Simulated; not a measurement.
Relaxed FeCo (CsCl type):

```xyz
2
Lattice="2.8451 0.0000 0.0000 0.0000 2.8451 0.0000 0.0000 0.0000 2.8451" Properties=species:S:1:pos:R:3 pbc="T T T"
Fe     0.0000     0.0000     0.0000
Co     1.4225     1.4225     1.4225
```

In each cell atom 1 (Fe, nearest neighbour Co at 2.464 Å; its periodic images, 2.8 Å or more away, move with it) moves by s·(-0.577, -0.577, 0.577) (towards the nearest neighbour), the rest being held.

Calculation: PBE (plane waves to 420 eV, PAW, scalar-relativistic). k mesh 13×13×13 (Γ-centred), Fermi-Dirac smearing 0.05 eV. The energy includes the smearing's −TS. Stress and pressure are positive under compression. Left out: 4 of 11 points, with atoms too close for the PAW data. With partly filled bands, energies and forces of such displacements shift with the k mesh and the smearing. F∥ is the force on the atom along that direction. FeCo was relaxed with its symmetry unable to fall. Relaxed FeCo ends ferromagnetic. Other magnetic orders were not checked, so this need not be the ground state. The zero of ΔE is the undisplaced structure.

```csv
s (Å),ΔE (eV/cell),moment (μB/cell),P (GPa),F∥ (eV/Å)
-0.444,0.807,4.26,15.3,4.549
-0.296,0.310,4.36,5.7,2.334
-0.148,0.071,4.48,1.3,0.995
0.000,0.000,4.53,0.0,0.000
0.148,0.071,4.48,1.3,-0.995
0.296,0.310,4.36,5.7,-2.334
0.444,0.807,4.26,15.3,-4.549
```

Derived quantities:

| Quantity | Value |
|---|---|
| Energy at s = 0.444 Å | 807 meV/cell |
| Force along the line at s = -0.444 Å | 4.55 eV/Å |
| Symmetry of the curve | even: the same for both signs |
| Shape of the curve | a single well with its minimum at or next to zero displacement |
| Force constant k = d²E/ds² at s = 0 (finite differences) | 6.33 eV/Å² |
| Harmonic estimate at the end of the scan | ½ks² = 624 meV/cell against the computed 807 meV/cell, so the well is stiffer than harmonic there |
| Zone-centre optical wavenumber from k | 245 cm⁻¹ |

(A displaced cell: forces are minus the slopes of the energy, force constants its curvatures, and phonons follow from these.)
